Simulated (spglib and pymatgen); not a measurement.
Space group Pm-3m (No. 221); a = b = c = 4.8265 Å, α = β = γ = 90.00°

```json
[
 {"atom": "Ca", "site": "3c", "symmetry": "4/mm.m", "x": "0.0000", "y": "0.5000", "z": "0.5000"},
 {"atom": "Sn", "site": "1a", "symmetry": "m-3m", "x": "0.0000", "y": "0.0000", "z": "0.0000"},
 {"atom": "O", "site": "1b", "symmetry": "m-3m", "x": "0.5000", "y": "0.5000", "z": "0.5000"}
]
```

All O atoms are moved by 0.15 Å along [010], the rest is kept.

Question: What space group results, and how do the sites split?

Answer: Tetragonal, point group 4mm (order 8, from 48), Pearson symbol tP5. Sites in one of the equivalent settings:

Space group P4mm (No. 99); a = 4.8265 Å, b = 4.8265 Å, c = 4.8265 Å, α = 90.00°, β = 90.00°, γ = 90.00°

```csv
atom,site,symmetry,x,y,z
Ca,1b,4mm,0.5000,0.5000,0.0000
Ca,2c,2mm.,0.0000,0.5000,0.5000
Sn,1a,4mm,0.0000,0.0000,0.0000
O,1b,4mm,0.5000,0.5000,0.5311
```

Structure: Materials Project mp-29241, relaxed with DFT. By spglib and pymatgen, symprec 0.01 Å.
